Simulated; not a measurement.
# Ca6HfO8 — coordination and ¹⁷O quadrupole coupling

Cell: a computed structure from the Materials Project (it need not be an observed phase), taken as it stands.

Space group Fm-3m (No. 225); a = 9.5426 Å.

| site | Wyckoff | site symmetry | x | y | z |
| --- | --- | --- | --- | --- | --- |
| Ca | 24d | m.mm | 0.0000 | 0.2500 | 0.2500 |
| Hf | 4a | m-3m | 0.0000 | 0.0000 | 0.0000 |
| O8 | 24e | 4m.m | 0.2193 | 0.5000 | 0.5000 |
| O9 | 8c | -43m | 0.2500 | 0.2500 | 0.2500 |

One atom of each set is listed; the run and its k-mesh use a cell of 15 atoms with edges of 6.75, 6.75, 6.75 Å.

All values are calculated (DFT, r2SCAN, plane waves and PAW, scalar-relativistic, 500 eV cutoff, Γ-centred 4×4×4 k-points, Fermi–Dirac smearing 0.02 eV), not measured.

Q(¹⁷O) = -25.58 mb.

Question: Rank these O sites by |C_Q|, smallest first.
A. O9: 6 Ca at 2.39 Å
B. O8: 1 Hf at 2.09 Å, 4 Ca at 2.40 Å

Answer: A (0 MHz, η = –), B (0.358 MHz, η = 0.00).

An axis of threefold or higher order runs through O8, so V_zz lies along it and η is zero. O9 sits on a cubic site, where every gradient vanishes.

Without spin–orbit coupling the gradients at and beside Hf can be off by some per cent, at some sites by more.

Run time: the run behind this (15 atoms in its input) took 42 s on one thread of Arm Neoverse V1. The command was `dft run input.yaml --threads 1 --pin off --max-ram 2560MiB --backend cpu --events-out ev --progress --plain --runs-dir out`. The host was shared with other jobs. The program was a development build.
